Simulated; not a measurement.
ZrAs4Ge2:
```yaml
crystal:
  lattice:
    - [3.86357, 0.00000, 0.00000]
    - [-1.93179, 3.34595, 0.00000]
    - [0.00000, 0.00000, 47.00000]
  atoms:
    - { symbol: As, position: [0.33333, 0.66667, 0.39190] }
    - { symbol: Ge, position: [0.66667, 0.33333, 0.41547] }
    - { symbol: As, position: [0.66667, 0.33333, 0.46701] }
    - { symbol: Zr, position: [0.00000, 0.00000, 0.50000] }
    - { symbol: As, position: [0.33333, 0.66667, 0.53299] }
    - { symbol: Ge, position: [0.33333, 0.66667, 0.58453] }
    - { symbol: As, position: [0.66667, 0.33333, 0.60810] }
```
Free-standing layer in the xy plane with vacuum along z and no interaction between images.

Relaxed with PBE.

Q: All from plane-wave PAW PBE, unless another level is named. Give the highest zone-centre frequency.

A: 296 cm⁻¹.

Q: Next, the dynamical stability at Γ?

A: no clearly imaginary mode.

Space group P-3m1 (MA2Z4 (octahedral core, outer Z over the far inner Z)-type). The layer was typed in or built on a layer type; whether it exists free-standing was not checked. Symmetry was held in the PBE relaxation. No spin polarisation was allowed. As this level gives no gap, phonon frequencies hold no LO–TO term and depend on the k-mesh and smearing (Fermi–Dirac, 0.1 eV here).

Potentials: the later of the program's two PAW sets.
